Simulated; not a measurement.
Nb4GaSe8:
```yaml
crystal:
  lattice:
    - [0.00000, 5.24451, 5.24451]
    - [5.24451, 0.00000, 5.24451]
    - [5.24451, 5.24451, 0.00000]
  atoms:
    - { symbol: Nb, position: [0.14727, 0.14727, 0.55818] }
    - { symbol: Nb, position: [0.14727, 0.55818, 0.14727] }
    - { symbol: Nb, position: [0.55818, 0.14727, 0.14727] }
    - { symbol: Nb, position: [0.14727, 0.14727, 0.14727] }
    - { symbol: Ga, position: [0.75000, 0.75000, 0.75000] }
    - { symbol: Se, position: [0.88401, 0.88401, 0.34796] }
    - { symbol: Se, position: [0.88401, 0.34796, 0.88401] }
    - { symbol: Se, position: [0.34796, 0.88401, 0.88401] }
    - { symbol: Se, position: [0.88401, 0.88401, 0.88401] }
    - { symbol: Se, position: [0.38432, 0.38432, 0.38432] }
    - { symbol: Se, position: [0.38432, 0.38432, 0.84704] }
    - { symbol: Se, position: [0.38432, 0.84704, 0.38432] }
    - { symbol: Se, position: [0.84704, 0.38432, 0.38432] }
```

Relaxed with r²SCAN. Special points in fractions of this cell's reciprocal vectors: Γ (0.000, 0.000, 0.000); X (0.500, 0.000, 0.500); U (0.625, 0.250, 0.625); K (0.375, 0.375, 0.750); L (0.500, 0.500, 0.500); W (0.500, 0.250, 0.750).

Q: List the band energies nearest the Fermi level at these points for plane-wave PAW r²SCAN with spin–orbit coupling.

A: In eV from the Fermi level; about four levels below and three above (degenerate sets whole), none deeper than 8.9 eV; points with the same levels are listed once.

| k | below | above |
|---|---|---|
| Γ | -1.09 -1.09 -1.09 -1.09 | 0.05 0.05 0.05 0.05 |
| X | -0.58 -0.58 -0.58 -0.58 -0.22 -0.22 | 0.28 0.28 0.38 0.38 |
| U | -0.62 -0.61 -0.10 -0.05 | 0.22 0.22 0.28 |
| L | -0.71 -0.71 -0.71 -0.71 | 0.10 0.10 0.17 0.17 |
| W | -0.58 -0.58 -0.06 0.00 | 0.14 0.19 0.30 |

Space group F-43m. The first step of the workflow began from a Materials Project structure, measured or hypothetical; the Crystallography Open Database files this formula in space group No. 216, but the cells were not matched. Whether it is the stable phase at ambient conditions was not checked. The r²SCAN relaxation kept the symmetry of its start; its stability against distortions is not shown here. No spin polarisation was allowed. With an odd number of electrons in the cell and no spin polarisation, the count alone makes it a metal in this calculation. The real compound is a Mott insulator, with an unpaired electron localised on each Nb4 cluster, so the metallic bands at the Fermi level are a failure of this treatment.

Potentials: the later of the program's two PAW sets.
